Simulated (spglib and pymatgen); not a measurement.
RuSe2 in Pa-3

Space group Pa-3 (No. 205); a = b = c = 5.972 Å, α = β = γ = 90.00°

| atom | site | symmetry | x | y | z |
|---|---|---|---|---|---|
| Ru | 4a | .-3. | 0.0000 | 0.0000 | 0.0000 |
| Se | 8c | .3. | 0.3806 | 0.3806 | 0.3806 |

### Question
Can this crystal be polar, piezoelectric or chiral, and how many independent tensor components has it?

### Answer
```
Property                                                                               Result
------------------------  -------------------------------------------------------------------
Point group                                                                               m-3
Centre of inversion                                                                       yes
Chiral (Sohncke) group                                                                     no
Spontaneous polarisation                                                            forbidden
Dielectric tensor                                       1 independent; non-zero ε11, ε22, ε33
Piezoelectric tensor                                                                 all zero
Elastic tensor            3 independent; non-zero C11, C12, C13, C22, C23, C33, C44, C55, C66
```

(Cartesian frame: a along x, b in the xy plane; Voigt indices.)

Coordinates from mp-1922 of the Materials Project (computed, not measured). By spglib and pymatgen, symprec 0.01 Å.
